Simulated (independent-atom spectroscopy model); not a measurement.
## X-ray fluorescence of LaNiBN

Material: LaNiBN, density 6.95 g/cm³ (from a cell in the Crystallography Open Database). Simulated primary fluorescence of a thick homogeneous sample (Sherman equation, xraylib cascade cross sections); no secondary enhancement or detector response. Only a fixed set of main lines is modelled (Kα, Kβ; from Sc Lℓ, Lη, Lα, Lβ1-4,6,15, Lγ1-3; from Gd Mα and Mβ, which are rough), and Siegbahn partners within 80 eV are merged at their weighted mean. Lines under 1 keV or 0.3 % are left out.

Conditions: 17.479 keV photons, incidence 45°, take-off 45° from the surface.

```
energy (keV)  assignment  relative intensity  depth (μm)
       4.121       La Lℓ                0.79         2.6
       4.529       La Lη                0.41         3.3
       4.649    La Lα1,2                26.9         3.5
       5.042      La Lβ1                18.8         4.1
       5.062      La Lβ4                 4.2         4.2
       5.143      La Lβ3                 6.6         4.3
       5.212      La Lβ6                0.31         4.4
       5.384   La Lβ2,15                 6.0         4.7
       5.792      La Lγ1                 2.0         2.6
       6.069    La Lγ2,3                 1.3         2.2
       7.472    Ni Kα1,2               100.0         3.2
       8.265    Ni Kβ1,3                16.9         4.0
```

The depth is the 1/e sampling depth of each line in this geometry.

Q: How do the shares of the listed intensity compare with the atomic fractions?

A: Ni: 63.5 % of the intensity, 25.0 % of the atoms; La: 36.5 % of the intensity, 25.0 % of the atoms. Excitation, fluorescence yield and absorption in the matrix differ from line to line. No peak is listed for B, N (not excited, outside the range or under the cut).
